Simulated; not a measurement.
YbSb:
```
YbSb
1.0
    0.00000     3.11790     3.11790
    3.11790     0.00000     3.11790
    3.11790     3.11790     0.00000
Yb Sb
1 1
Direct
  0.50000   0.50000   0.50000
  0.00000   0.00000   0.00000
```

Relaxed with PBE. Special points in fractions of this cell's reciprocal vectors: Γ (0.000, 0.000, 0.000); X (0.500, 0.000, 0.500); U (0.625, 0.250, 0.625); K (0.375, 0.375, 0.750); L (0.500, 0.500, 0.500); W (0.500, 0.250, 0.750).

Q: List the band energies nearest the Fermi level at these points for DFT-PBE with PAW potentials.

A: In eV from the Fermi level; about four levels below and three above (degenerate sets whole), none deeper than 8.9 eV; points with the same levels are listed once.

```
k                    below                above
-  -----------------------  -------------------
Γ  -0.28 -0.28 -0.28 -0.28       1.54 1.54 1.54
X  -0.32 -0.32 -0.31 -0.24       0.25 0.25 0.91
U  -0.31 -0.29 -0.24 -0.06       2.24 4.47 5.21
L  -0.31 -0.31 -0.27 -0.25  4.14 4.69 4.93 4.93
W  -0.30 -0.30 -0.24 -0.22       3.71 3.89 3.89
```

Space group Fm-3m (rock salt). The workflow started from an entry of the Crystallography Open Database (COD). Its standing as an ambient phase is unchecked. The cell was relaxed with PBE under the symmetry of its start; its stability against distortions is not shown here. The workflow began spin-polarised and lost its moments. The 4f shell is in the valence. No Hubbard U is applied. This non-magnetic PBE state has a nearly full 4f shell (close to Yb²⁺), whose flat levels lie about 0.3 eV below the Fermi level. Real YbSb holds Yb³⁺, with a hole in the 4f shell and local moments, so these levels shouldn't be read as those of the real compound. Scalar-relativistic: spin–orbit coupling is off unless named, which matters more the heavier the elements.

Potentials: the later of the program's two PAW sets.
